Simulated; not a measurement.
Data sheet: TaP$_{2}$ (DFT)

TaP2:
```
TaP2
1.0
    1.63736    -5.71396     0.00000
    1.63736     5.71396     0.00000
    0.00000     0.00000     5.00829
Ta P
2 4
Direct
  0.91059   0.08941   0.49908
  0.08941   0.91059   0.99908
  0.57392   0.42608   0.37966
  0.42608   0.57392   0.87966
  0.29714   0.70286   0.19627
  0.70286   0.29714   0.69627
```

Space group Cmc2_1 (No. 36); conventional cell a = 3.275 Å, b = 11.428 Å, c = 5.008 Å, α = β = γ = 90.00°.

Method: the unnamed program at the PBEsol level (PAW). Structure relaxed to zero pressure with the same functional. Other levels are named where they apply.

**Cell and energy**

| Item | Value |
|---|---|
| Volume per atom | 15.62 Å³ |
| Density | 8.61 g/cm³ |
| Formation energy from the elements (no fitted shifts) | -0.69 eV/atom |

**Electronic structure**

| Item | Value |
|---|---|
| Electronic character | metallic (no gap) |
| Density of states at the Fermi level | 0.61 states/eV per atom (mean over ±0.08 eV) |

**Mechanics**

| Item | Value |
|---|---|
| Bulk modulus (Birch–Murnaghan fit) | 1620 kbar |
| Pressure derivative B′ | 3.6 |

The start of the workflow was typed in or built on a structure type; neither database checked (COD, Materials Project) lists it. Whether it is the stable phase at ambient conditions was not checked. Symmetry was held in the PBEsol relaxation; whether a distortion lowers the energy is not shown. No spin polarisation was allowed. The references are the lowest solids computed at this level, not always the standard phases. Scalar-relativistic: spin–orbit coupling is off unless named, which matters more the heavier the elements.

Potentials: the earlier of the program's two PAW sets. The files were generated under PBE; for other functionals the program regenerates the frozen cores, and for LDA and PBEsol the local potential too.
